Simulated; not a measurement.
**HfSn3O8 and its competing phases**

All numbers below come from DFT PBE, scalar-relativistic, plane waves, PAW. All cells share a 420 eV cutoff and Γ-centred k meshes spaced at most about 0.3 Å⁻¹ (2π included). No spin polarisation.

Energies over the elements count from the elements' standard structures at the same level (O₂ as a molecule), with no fitted energy shifts. The references include grey tin.

All energies are static (0 K, no zero-point motion). Spin–orbit coupling, which can matter for Hf, is left out.

The competitors are the elements and 11 reference phases of this chemical system (from databases or known types, among them Hf3Sn, Hf5Sn3, Hf5Sn4, HfO2, HfSn, HfSn2, Sn2O, Sn3O), relaxed at the same level; other known phases may be missing.

The candidate was reached from: Hf and Sn ordered on fluorite sites.

```xyz
12
Lattice="3.6803 -5.1342 0.0000 3.6803 5.1342 0.0000 0.0000 0.0000 3.5822" Properties=species:S:1:pos:R:3 pbc="T T T"
Hf    0.0000    0.0000    0.0000
Sn    1.8401    2.5671    1.7911
Sn    1.8401   -2.5671    1.7911
Sn    3.6803    0.0000    0.0000
O     3.6803   -3.8565    1.7911
O     5.5281   -1.2757    0.0000
O     1.8325   -1.2757    0.0000
O     3.6803    1.2917    1.7911
O     3.6803   -1.2917    1.7911
O     5.5281    1.2757    0.0000
O     1.8325    1.2757    0.0000
O     3.6803    3.8565    1.7911
```

Task: Into what would it decompose?

Result: Its formation energy is -1.848 eV/atom. The lowest competing mixture at this composition is this:

```tsv
phase	space group	source	share of atoms	ΔE_f (eV/atom)
HfO2	P2_1/c (No. 14)	COD	0.2500	-3.461
SnO2	P4_2/mnm (No. 136)	Materials Project	0.7500	-1.612
```

The mixture lies at -2.074 eV/atom, and the candidate lies 0.23 eV/atom above it. The candidate matches no cell in the subsets of the Crystallography Open Database and the Materials Project at hand. A phase this far over the hull is unlikely to be made. Shaken at random and relaxed again it fell by 177 meV/atom, so it probably isn't a firm minimum.
